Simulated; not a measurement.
CsVBr3 in space group P6_3/mmc (No. 194; Cs on 2d, V on 2a, Br on 6h) at seven volumes, r²SCAN (plane waves, PAW), shape and atoms relaxed at each. One row is withheld.

```csv
V (Å³/atom),P (GPa),gap on the k-mesh (eV)
29.227,2.03,2.44
30.190,1.18,2.45
31.154,0.53,2.46
32.118,-0.01,2.47
33.081,-0.43,2.48
34.045,?,?
35.008,-1.03,2.49
```

### Question
Fit the shown pressures and predict the withheld one.

### Answer
P = (3/2)B₀(x^(7/2) − x^(5/2))[1 + (3/4)(B′ − 4)(x − 1)] with x = (V₀/V)^(2/3). Least squares on the six rows gives V₀ = 32.099 Å³/atom, B₀ = 15.9 GPa, B′ = 6.66. At V = 34.045, x = 0.9615 and P = -0.77 GPa. The run itself gave -0.77 GPa.

### Question
Do the same for the gap.

### Answer
A parabola in y = ln(V/V₀) gives E_g = 2.47 + (0.3)y + (-1)y² eV; at y = 0.0589 that is 2.48 eV. The run gave 2.48 eV.

The first step of the workflow began from a Materials Project structure, measured or hypothetical; the Crystallography Open Database files this formula in space group No. 194, but the cells were not matched. Whether it is the stable phase at ambient conditions was not checked. Symmetry was held in the r²SCAN relaxation, as lowered by the spin order; its stability against distortions is not shown here. Spin order of the final state: antiferromagnetic, chosen from 5 collinear starts compared on coarse meshes (ties went to the first, and starts can fall back to one state), not a proven ground state. Other orbital occupations within this spin state were not tried. No Hubbard U is applied. Scalar-relativistic: spin–orbit coupling is off unless named, which matters more the heavier the elements.

Potentials: the later of the program's two PAW sets.
